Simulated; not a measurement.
A comparison from first-principles data. An acoustic mirror alternates quarter-wave layers of high and low impedance; the larger the ratio, the fewer layers.

The reference row is bcc Mo. Each row is paired with the reference. Frequency 5 GHz, 2 pairs, polycrystalline averages.

Where the numbers come from: density: PBEsol, relaxed cell; longitudinal speed: PBEsol, elastic tensor, Hill average.

Runs started from generated or typed cells of the structure named: CoAl; FeCo; bcc Mo; hcp Co; CoSi2. Whether these are the forms stable at ambient conditions was not checked: ScCo (CsCl type). No claim is made that these are known or stable phases: Cd3ZnS4 (P-43m, cP8); Mo3Ge (Pm-3n, cP8). Magnetic states: FeCo ferromagnetic, the lowest of the collinear orders tried; hcp Co ferromagnetic, the lowest of the collinear orders tried. Magnetic at some levels of our runs and not at others: V3Si, CoAl, CoGa. Run without spin polarisation: V3Si, CoAl, ScCo (CsCl type), CoGa, CoSi, CoSi2. Spin–orbit coupling is left out unless named.

```tsv
crystal	density (g/cm³)	v_l (km/s)
V3Si (Pm-3n)	5.98	7.30
CoAl (CsCl type)	6.34	7.46
ScCo (CsCl type)	5.95	5.97
Cd3ZnS4 (P-43m, cP8)	4.75	4.42
FeCo (CsCl type)	8.68	6.38
CoGa (CsCl type)	9.33	5.67
Mo3Ge (Pm-3n, cP8)	10.14	6.51
bcc Mo, reference	10.40	6.57
hcp Co	9.44	6.54
CoSi (P2₁3)	6.85	7.75
CoSi2 (Fm-3m)	5.10	7.58
```

Working rules: Z = ρ v_l; layer = v_l/4f; ratio = larger Z over smaller Z; isolation ≈ 20 × 2 × log₁₀(ratio), up to a constant set by the substrate.

Problem. Work out impedance, quarter wave, impedance ratio and isolation for CoSi.

Solution. 
- Z = 6.85 × 7.75 = 53.09 MRayl
- quarter wave: 7.75 km/s/(4 × 5 GHz) = 388 nm
- impedance ratio: larger of 53.09/68.33 and its inverse = 1.287
- isolation: 20 × 2 × log₁₀(1.287) = 4 dB

Problem. Put the candidates in order of impedance ratio, highest first.

Solution. The same steps for every row:

| crystal | impedance (MRayl) | quarter wave (nm) | impedance ratio | isolation (dB) |
|---|---|---|---|---|
| V3Si (Pm-3n) | 43.65 | 365 | 1.565 | 8 |
| CoAl (CsCl type) | 47.30 | 373 | 1.445 | 6 |
| ScCo (CsCl type) | 35.52 | 299 | 1.924 | 11 |
| Cd3ZnS4 (P-43m, cP8) | 21.00 | 221 | 3.254 | 20 |
| FeCo (CsCl type) | 55.38 | 319 | 1.234 | 4 |
| CoGa (CsCl type) | 52.90 | 284 | 1.292 | 4 |
| Mo3Ge (Pm-3n, cP8) | 66.01 | 326 | 1.035 | 1 |
| bcc Mo, reference | 68.33 | 329 | 1.000 | 0 |
| hcp Co | 61.74 | 327 | 1.107 | 2 |
| CoSi (P2₁3) | 53.09 | 388 | 1.287 | 4 |
| CoSi2 (Fm-3m) | 38.66 | 379 | 1.767 | 10 |

In order of impedance ratio, highest first: Cd3ZnS4 (P-43m, cP8) (3.254 ± 0.10), ScCo (CsCl type) (1.924 ± 0.061), CoSi2 (1.767 ± 0.056), V3Si (1.565 ± 0.049), CoAl (1.445 ± 0.046), CoGa (1.292 ± 0.041) ≈ CoSi (1.287 ± 0.041) ≈ FeCo (1.234 ± 0.039), hcp Co (1.107 ± 0.035), Mo3Ge (Pm-3n, cP8) (1.035 ± 0.033). The ± follows from allowances picked for this note (density 1 %, longitudinal speed 3 %), carried to first order and added in quadrature, each row's own inputs moving alone; ≈ joins neighbours closer than their two ± added in quadrature. At the edge of that rule, so that a last digit could turn the call: CoSi and FeCo.

Sputtered films are textured or amorphous and softer than these crystals; shear waves need a mirror of their own. Where several phases of a formula are at hand, those over 0.1 eV/atom above the lowest were not drawn (by r²SCAN where it compared them, else by the largest value; a layered or molecular lowest phase counts only with a dispersion term); other phases could lie lower still. Rows are a sample by related chemistry or structure, familiar materials first, kept where one row at least reaches a ratio of 2.5. Limits of the draw: impedance over 8 MRayl; for moduli and speeds, an anisotropy index under 2.5, no layered crystals; no unfamiliar magnets, and cubic perovskites only if shown or known to be stable. As a rule kept out of such tables: 4f compounds, open-shell compounds run without a Hubbard term, cells found unstable in the tests at hand, cells close to a higher symmetry, and runs set to a pressure or over 12 % in volume from the crystal's fullest run.
